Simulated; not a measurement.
All numbers below come from DFT PBEsol, scalar-relativistic, plane waves, PAW.

Settings: cutoff 420 eV, Γ-centred mesh 16×16×4 on the computed 4-atom cell, Gaussian smearing of 0.10 eV; no spin polarisation.

Structure with the computed forces (eV/Å) in the last three columns:

```xyz
4
Lattice="1.5822 -2.8074 0.0000 1.5822 2.8074 0.0000 0.0000 0.0000 9.1827" Properties=species:S:1:pos:R:3:forces:R:3 pbc="T T T" pressure_GPa=-0.29
Cd    1.5822    0.0000    6.8413    0.0000    0.0000    1.0010
Cd    0.0000    0.0000    4.5913    0.0000    0.0000    0.0000
Cd    1.5822    0.0000    2.3414    0.0000    0.0000   -1.0010
Au    0.0000    0.0000    0.0000    0.0000    0.0000    0.0000
```

Stress tensor (GPa, compression positive):

```
-1.46  0.00  0.00
 0.00 -3.07  0.00
 0.00  0.00  3.65
```

Spin–orbit coupling is left out, which can shift energies with elements as heavy as these.

Run time: the PBEsol single point behind this (4 atoms in its input) needed 29 s of wall time on one thread (processor not recorded). The program was a development build.
